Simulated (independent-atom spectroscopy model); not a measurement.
**X-ray reflectivity of Si₃N₄ / Si**

Calculated: specular X-ray reflectivity by Parratt recursion with Névot-Croce roughness and Henke factors; no beam divergence or background; θ is the grazing angle of incidence, not 2θ. Photon energy 8047.8 eV; layers from the top.

```
layer  density (g/cm³)  thickness (nm)  roughness of its top (nm)
Si₃N₄              2.7            30.9                       0.82
   Si             2.33       substrate                       0.52
```

| θ (°) | log₁₀ R |
| --- | --- |
| 0.08 | 0.00 |
| 0.11 | -0.01 |
| 0.14 | -0.01 |
| 0.17 | -0.01 |
| 0.2 | -0.02 |
| 0.23 | -0.08 |
| 0.26 | -0.66 |
| 0.29 | -1.23 |
| 0.32 | -1.29 |
| 0.35 | -1.69 |
| 0.38 | -2.00 |
| 0.41 | -1.97 |
| 0.44 | -2.10 |
| 0.47 | -2.43 |
| 0.5 | -2.63 |
| 0.53 | -2.57 |
| 0.56 | -2.64 |
| 0.59 | -2.90 |
| 0.62 | -3.15 |
| 0.65 | -3.11 |
| 0.68 | -3.09 |
| 0.71 | -3.26 |
| 0.74 | -3.55 |
| 0.77 | -3.62 |
| 0.8 | -3.53 |
| 0.83 | -3.58 |
| 0.86 | -3.84 |
| 0.89 | -4.08 |
| 0.92 | -4.00 |
| 0.95 | -3.94 |
| 0.98 | -4.08 |
| 1.01 | -4.39 |
| 1.04 | -4.51 |
| 1.07 | -4.36 |
| 1.1 | -4.36 |
| 1.13 | -4.58 |
| 1.16 | -4.92 |
| 1.19 | -4.87 |
| 1.22 | -4.73 |
| 1.25 | -4.80 |

The reflectivity stays below one half from 0.26° on. Away from its ends the grid shows 7 minima deeper than 0.02 in log₁₀ R, and log₁₀ R is -4.8 at 1.25°.
